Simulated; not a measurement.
BaClF:
```
BaClF
1.0
    4.40473     0.00000     0.00000
    0.00000     4.40473     0.00000
    0.00000     0.00000     7.24070
Ba Cl F
2 2 2
Cartesian
  0.00000   2.20236   5.76424
  2.20236   0.00000   1.47646
  2.20236   0.00000   4.70282
  0.00000   2.20236   2.53788
  0.00000   0.00000   0.00000
  2.20236   2.20236   0.00000
```

Relaxed with r²SCAN.

Task: Give the Bader charges and basin volumes of the independent atoms, the unnamed program at the r²SCAN level (PAW).

Result: 

```json
[
 {"atom": "Ba1", "Bader charge (e)": "+1.67", "Bader volume (Å³)": "24.4"},
 {"atom": "Cl3", "Bader charge (e)": "-0.82", "Bader volume (Å³)": "31.6"},
 {"atom": "F5", "Bader charge (e)": "-0.85", "Bader volume (Å³)": "14.3"}
]
```

Space group P4/nmm. The first step of the workflow began from a Materials Project structure, measured or hypothetical; the Crystallography Open Database files this formula in space group No. 129, but the cells were not matched. Its standing as an ambient phase is unchecked. Symmetry was held in the r²SCAN relaxation; its stability against distortions is not shown here. Scalar-relativistic: spin–orbit coupling is off unless named, which matters more the heavier the elements.

Potentials: the later of the program's two PAW sets.
